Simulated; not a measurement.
An input:

Input:
```yaml
crystal:
  lattice:
    - [3.5280629711, 0.0, 0.0]
    - [0.0, 3.5280629711, 0.0]
    - [0.0, 0.0, 9.2984923544]
  atoms:
    - { symbol: Hf, position: [0.0, 0.5, 0.7710995729] }
    - { symbol: Hf, position: [0.5, 0.0, 0.2289004271] }
    - { symbol: Si, position: [0.0, 0.0, 0.0] }
    - { symbol: Si, position: [0.5, 0.5, 0.0] }
    - { symbol: Se, position: [0.5, 0.0, 0.6480389089] }
    - { symbol: Se, position: [0.0, 0.5, 0.3519610911] }
kpoints:
  mp_grid: { grid: [12, 12, 5] }
  band_path:
    path:
      - [[0.0, 0.0, 0.0], [0.0, 0.5, 0.0], [0.5, 0.5, 0.0], [0.0, 0.0, 0.0], [0.0, 0.0, 0.5], [0.0, 0.5, 0.5], [0.5, 0.5, 0.5], [0.0, 0.0, 0.5]]  # Γ-X-M-Γ-Z-R-A-Z
      - [[0.0, 0.5, 0.0], [0.0, 0.5, 0.5]]  # X-R
      - [[0.5, 0.5, 0.0], [0.5, 0.5, 0.5]]  # M-A
    npoints: 12
hamiltonian:
  xc: r2scan
  pseudopotentials: { paw: { folder: ./paw }, kind: paw }
scf:
  n_extra_bands: 12
  convergence: { dr2_threshold: 0.0000000001 }
  occupations: { method: gaussian, width: 0.05 }
checkpoint: { write: metal.run }
output:
  forces: true
  stress: true
  eigenvalues: true
  cutoff_correction: 700 eV
  dos:
    e_range: [-15.0, 12.0]
    de: 0.05
    nscf_kmesh: { grid: [18, 18, 7] }
    projected: { site_lists: { cell: [Hf, Se, Si] } }
```

How many symmetry operations and irreducible k-points will the run report?

16 operations, 84 of 720 k-points.

With a cutoff of 500 eV, how many plane waves at Γ?

2985.

It took about 4 core-minutes (a rough figure) on shared server cores.

Space group P4/nmm. The workflow started from a Materials Project entry (that database holds measured and hypothetical structures alike); the Crystallography Open Database files this formula in space group No. 129, but the cells were not matched. Whether it is the stable phase at ambient conditions was not checked. Symmetry was held in the r²SCAN relaxation; its stability against distortions is not shown here. No spin polarisation was allowed. Spin–orbit coupling is left out wherever it is not named.

Potentials: the earlier of the program's two PAW sets. The files were generated under PBE; for other functionals the program regenerates the frozen cores, and for LDA and PBEsol the local potential too.

The program is a plane-wave DFT code.
